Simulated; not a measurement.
How the field gradients follow the size of the cell in PtSe₂

Reference cell: a COD entry, its atoms then relaxed with PBE in this cell.

```
Pt Se
1.0
     3.72780    0.00000    0.00000
    -1.86390    3.22837    0.00000
     0.00000    0.00000    5.03130
Pt Se
1 2
Direct
  0.00000 0.00000 0.00000
  0.33333 0.66667 0.26021
  0.66667 0.33333 0.73979
```

Atoms are numbered from 1 in the order listed; like atoms form one site, named after its first atom.

Computed with an electronic-structure code: DFT, PBE, plane waves and PAW, scalar-relativistic, 420 eV cutoff, Γ-centred 14×14×9 k-points, Fermi–Dirac smearing 0.05 eV.

The cell is scaled uniformly, and the ions relax again at each size.

| V/V₀ | Pt V_zz (η) | Se V_zz (η) |
| --- | --- | --- |
| 0.94 | 10.15 (0.00) | -0.52 (0.00) |
| 0.96 | 9.79 (0.00) | -1.38 (0.00) |
| 0.98 | ? | ? |
| 1.00 | 8.76 (0.00) | -2.94 (0.00) |
| 1.02 | 8.15 (0.00) | -3.71 (0.00) |
| 1.04 | 7.51 (0.00) | -4.53 (0.00) |
| 1.06 | 6.82 (0.00) | -5.27 (0.00) |

Problem. Fill in the row for V/V₀ = 0.98 (V_zz in 10²¹ V/m²).

Solution. Pt: 9.31 (0.00), Se: -2.17 (0.00). Worked for Pt: a power law through the other 6 rows, |V_zz| = 8.51 × (V/V₀)^-3.27, gives 9.09 at V/V₀ = 0.98, against 9.31 from the run (-2.3 %). Logarithmic slopes d ln|V_zz|/d ln V over the series: Pt -3.3, Se 17.7. Point charges on a uniformly scaled lattice would give −1; atoms that shift within the cell as it changes, and charge that moves in the bonds, make the difference.

No dispersion correction is included, which matters between the layers of this solid.

At this cell the principal stresses reach 5 GPa in size with PBE, which can matter for small gradients. The run finds no gap above 0.1 eV (a metal, or nearly one), so the gradients can move by 10 % or more with the k-mesh. Spin–orbit coupling is left out, which by the program's warning shifts gradients at and beside heavy atoms such as Pt by some per cent, and by up to a factor of two.

Cost: 7 timed runs behind this (inputs of 3 atoms) took 29 to 38 s of wall time each (median 31 s), on one thread of Intel Xeon Platinum 8488C (Sapphire Rapids). Launch command: `dft run input.yaml --threads 1 --pin off --max-ram 3072MiB --backend cpu --events-out ev --progress --plain --runs-dir out`. The hosts were shared, so the times are rough. The program was a development build.
